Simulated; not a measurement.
B₆P:
```xyz
14
Lattice="2.9847 1.7232 3.9295 -2.9847 1.7232 3.9295 0.0000 -3.4465 3.9295" Properties=species:S:1:pos:R:3 pbc="T T T"
B     -1.5930     0.9197     4.2643
B      1.5930    -0.9197     7.5243
B      0.0000    -1.8394     4.2643
B      0.0000     1.8394     7.5243
B      1.5930     0.9197     4.2643
B     -1.5930    -0.9197     7.5243
B     -0.9342     0.5394     1.3860
B      0.9342    -0.5394    10.4025
B      0.0000    -1.0787     1.3860
B      0.0000     1.0787    10.4025
B      0.9342     0.5394     1.3860
B     -0.9342    -0.5394    10.4025
P      0.0000     0.0000     4.7749
P      0.0000     0.0000     7.0136
```

Relaxed with PBEsol.

Q: Give the optical modes at the zone centre with their infrared activity from DFPT, PBEsol in a plane-wave PAW code.

A: Transverse frequencies, without the LO–TO term; a row sums one degenerate level.

| ω (cm⁻¹) | degeneracy | IR ((D/Å)²/amu) | activity |
|---|---|---|---|
| 324 | 1 | 2.62 | IR |
| 363 | 2 | 0.00 | IR-inactive |
| 410 | 1 | 0.00 | IR-inactive |
| 462 | 2 | 1.45 | IR |
| 469 | 1 | 0.00 | IR-inactive |
| 505 | 2 | 1.50 | IR |
| 508 | 2 | 0.00 | IR-inactive |
| 565 | 1 | 0.00 | IR-inactive |
| 609 | 2 | 0.85 | IR |
| 624 | 1 | 0.84 | IR |
| 649 | 1 | 0.00 | IR-inactive |
| 720 | 2 | 0.00 | IR-inactive |
| 764 | 2 | 0.00 | IR-inactive |
| 764 | 1 | 0.00 | IR-inactive |
| 768 | 2 | 2.19 | IR |
| 810 | 1 | 0.00 | IR-inactive |
| 810 | 2 | 0.00 | IR-inactive |
| 821 | 2 | 0.24 | IR |
| 861 | 1 | 1.84 | IR |
| 871 | 1 | 0.00 | IR-inactive |
| 926 | 1 | 1.52 | IR |
| 992 | 2 | 2.05 | IR |
| 994 | 2 | 0.00 | IR-inactive |
| 996 | 1 | 0.00 | IR-inactive |
| 1037 | 1 | 0.00 | IR-inactive |
| 1055 | 2 | 0.00 | IR-inactive |

Q: How high does the top mode go among those that the LO–TO term moves?

A: 994 cm⁻¹ for q along x, 994 cm⁻¹ for q along y, 928 cm⁻¹ for q along z.

Space group R-3m. The workflow started from a Materials Project entry (that database holds measured and hypothetical structures alike); the Crystallography Open Database copy checked does not list it. Its standing as an ambient phase is unchecked. The PBEsol relaxation kept the symmetry of its start; its stability against distortions is not shown here.

Potentials: the earlier of the program's two PAW sets. The files were generated under PBE; for other functionals the program regenerates the frozen cores, and for LDA and PBEsol the local potential too.
